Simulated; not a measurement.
Fe$_{3}$Ge:
```xyz
8
Lattice="5.1751 0.0000 0.0000 -2.5876 4.4818 0.0000 0.0000 0.0000 4.2271" Properties=species:S:1:pos:R:3 pbc="T T T"
Fe     2.5876     3.0411     1.0568
Fe     0.0000     1.4407     3.1703
Fe    -1.3399     3.7615     3.1703
Fe     3.9275     0.7203     1.0568
Fe     1.2477     0.7203     1.0568
Fe     1.3399     3.7615     3.1703
Ge     0.0000     2.9879     1.0568
Ge     2.5876     1.4939     3.1703
```
The run started spin-polarised and ended ferromagnetic.

Relaxed with r²SCAN.

Problem. Map the electron localisation function on the plane through (0.839, 0.679, 0.250) spanned by u = [1, 1, 0] and v = [1, -1, 0] in lattice vectors, from plane-wave PAW r²SCAN.

Solution. x is the fraction of u, y of v (the angle between them is 90°; rows are the nearest grid lines); atoms in the plane: Fe at (0.00, 0.00), Fe at (0.50, 0.50), Fe at (0.24, 0.76), Fe at (0.74, 0.26), Fe at (0.48, 0.00), Fe at (0.98, 0.50), Ge at (0.24, 0.25), Ge at (0.74, 0.75).
```
y \ x   0.000  0.0769  0.192  0.269  0.346  0.462  0.538  0.654  0.731  0.808  0.923   1.00
------  -----  ------  -----  -----  -----  -----  -----  -----  -----  -----  -----  -----
1.00    0.894   0.681  0.187  0.226  0.351  0.880  0.776  0.211  0.299  0.180  0.679  0.894
0.925   0.349   0.276  0.294  0.354  0.174  0.359  0.239  0.160  0.349  0.220  0.191  0.349
0.850   0.366   0.262  0.211  0.221  0.185  0.349  0.436  0.406  0.370  0.390  0.461  0.366
0.775   0.330   0.138  0.777  0.839  0.458  0.206  0.449  0.095  0.007  0.038  0.412  0.330
0.700   0.351   0.142  0.487  0.519  0.305  0.267  0.452  0.250  0.084  0.183  0.424  0.351
0.625   0.179   0.264  0.286  0.276  0.314  0.195  0.175  0.438  0.503  0.471  0.197  0.179
0.550   0.619   0.391  0.250  0.322  0.179  0.588  0.549  0.156  0.312  0.157  0.477  0.619
0.450   0.596   0.343  0.212  0.271  0.158  0.547  0.584  0.175  0.333  0.174  0.526  0.596
0.375   0.198   0.290  0.441  0.439  0.420  0.203  0.232  0.244  0.184  0.219  0.253  0.198
0.300   0.451   0.416  0.094  0.063  0.282  0.496  0.181  0.471  0.704  0.566  0.134  0.451
0.225   0.404   0.375  0.025  0.011  0.194  0.442  0.146  0.518  0.759  0.617  0.119  0.404
0.150   0.316   0.419  0.413  0.409  0.435  0.336  0.304  0.194  0.166  0.180  0.299  0.316
0.0750  0.365   0.191  0.265  0.339  0.121  0.332  0.339  0.207  0.401  0.270  0.291  0.365
0.000   0.894   0.681  0.187  0.226  0.351  0.880  0.776  0.211  0.299  0.180  0.679  0.894
```

The density is the valence pseudo-density with augmentation charge, so density and ELF within about 1 Å of a nucleus are not all-electron values.

Space group P6_3/mmc. The first step of the workflow began from a Materials Project structure, measured or hypothetical; the Crystallography Open Database files this formula in space group No. 194, but the cells were not matched. Whether it is the stable phase at ambient conditions was not checked. The cell was relaxed with r²SCAN under the symmetry of its start; its stability against distortions is not shown here. The final state is ferromagnetic, chosen from 3 collinear starts compared on coarse meshes (ties went to the first, and starts can fall back to one state), not a proven ground state. Other orbital occupations within this spin state were not tried. For itinerant 3d metals, meta-GGAs of the SCAN family and hybrids are commonly reported to give too large moments.

Potentials: the later of the program's two PAW sets.
